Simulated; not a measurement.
## Calculated electric field gradients for VBiO₄

The cell is a structure deposited in the COD (listed for 566 K), its atoms then relaxed with PBE in this cell.

```xyz
12
Lattice="-2.5735 2.5735 5.8608 2.5735 -2.5735 5.8608 2.5735 2.5735 -5.8608" Properties=species:S:1:pos:R:3 pbc="T T T"
V     0.0000    2.5735    2.9304
V     0.0000    0.0000    0.0000
Bi    2.5735    0.0000    2.9304
Bi    0.0000    0.0000    5.8608
O     3.2908    1.2820   -2.0097
O     3.8650    0.7173    0.9207
O    -0.7173    1.2915    3.8511
O    -1.2915    1.8562    6.7815
O     1.8562    1.2915    4.9401
O     1.2820    1.8562    2.0097
O     0.7173    1.2820   -0.9207
O     1.2915    0.7173    7.8705
```

Atoms are numbered from 1 in the order listed; like atoms form one site, named after its first atom.

Level of theory: DFT, PBE, plane waves and PAW, scalar-relativistic, 420 eV cutoff, Γ-centred 6×6×6 k-points, Fermi–Dirac smearing 0.02 eV.

V_zz is the principal component of the electric field gradient with the largest magnitude, η = (V_xx − V_yy)/V_zz and C_Q = eQV_zz/h.

⁵¹V: I = 7/2, Q = -52.00 mb; ²⁰⁹Bi: I = 9/2, Q = -516.0 mb; O-17: I = 5/2, Q = -25.58 mb. Q values from Pyykkö, Mol. Phys. 116, 1328 (2018).

| site | atoms (order as listed) | first shell | V_zz (10²¹ V/m²) | η | C_Q (MHz) |
| --- | --- | --- | --- | --- | --- |
| V | 1, 2 | 4 O at 1.73 Å | 4.35 | 0.00 | -5.47 |
| Bi | 3, 4 | 8 O at 2.44–2.49 Å | 0.83 | 0.00 | -10.4 |
| O | 5, 6, 7, 8, 9, 10, … | 1 V at 1.73 Å; also 2 Bi at 2.44–2.49 Å | -3.94 | 0.34 | 2.44 |

An axis of threefold or higher order runs through V and Bi, so V_zz lies along it and η is zero.

Spin–orbit coupling is left out, which by the program's warning shifts gradients at and beside heavy atoms such as Bi by some per cent, and by up to a factor of two.

Time and hardware: the run behind this (12 atoms in its input) needed 59 s (wall time) on one thread of Arm Neoverse V1, with a peak memory of 0.66 GiB. Command: `dft run input.yaml --threads 1 --pin off --max-ram 3072MiB --backend cpu --events-out ev --progress --plain --runs-dir out`. The host was shared with other jobs. The program was a development build.
